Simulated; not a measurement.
Te2Pt (P-3m1), relaxed with LDA (plane waves, PAW): a = 4.0200 Å, b = 4.0200 Å, c = 5.0907 Å, α = 90.00°, β = 90.00°, γ = 120.00°.

```
Item            Result
--------------  ------
ΔH_f (eV/atom)   -0.42
```

Question: The same phase is relaxed and computed with PBE in the same code. What are the cell and these values now?

Answer: a = b = 4.088 Å, c = 5.394 Å, α = β = 90.00°, γ = 120.00°.

- ΔH_f (eV/atom): -0.39

Weakly bound layers, chains or molecules computed without a dispersion correction, so cells and soft constants are ill determined: Te2Pt, P-3m1 (Te on 2d, Pt on 1a) with LDA; Te2Pt, P-3m1 (Te on 2d, Pt on 1a) with PBE. All cells were relaxed under the symmetry of their starts (and spin orders); stability against distortions was not tested throughout. Rows with no word on spin ran without spin polarisation. Spin–orbit coupling is left out wherever it is not named.

Potentials: the later of the program's two PAW sets.

The program is a plane-wave DFT code.

Formation energies count from the lowest solids of the elements computed at the same level, not from gases.
